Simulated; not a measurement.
Cu$_{3}$Sb in space group P6/mmm (No. 191; Sb on 1a, Cu on 1b, Cu on 2c) at seven volumes, plane-wave PAW PBEsol, shape and atoms relaxed at each. One row is withheld.

| V (Å³/atom) | P (GPa) |
|---|---|
| 18.921 | 8.35 |
| 19.545 | 5.19 |
| 20.168 | 2.39 |
| 20.792 | 0.00 |
| 21.416 | -1.97 |
| 22.040 | -3.49 |
| 22.664 | ? |

**Question.** Fit the shown pressures and predict the withheld one.

**Answer.** P = (3/2)B₀(x^(7/2) − x^(5/2))[1 + (3/4)(B′ − 4)(x − 1)] with x = (V₀/V)^(2/3). Least squares on the six rows gives V₀ = 20.806 Å³/atom, B₀ = 70.6 GPa, B′ = 4.73. At V = 22.664, x = 0.9446 and P = -4.94 GPa. The run itself gave -4.65 GPa.

The start of the workflow was typed in or built on a structure type; neither database checked (COD, Materials Project) lists it. Its standing as an ambient phase is unchecked. The cell was relaxed with PBEsol under the symmetry of its start. At this level the phase is dynamically unstable (imaginary phonons). The run is not spin-polarised. Its formation energy is positive at this level, so the cell may be metastable or incomplete. Spin–orbit coupling is left out wherever it is not named.

Potentials: the earlier of the program's two PAW sets. The files were generated under PBE; for other functionals the program regenerates the frozen cores, and for LDA and PBEsol the local potential too.
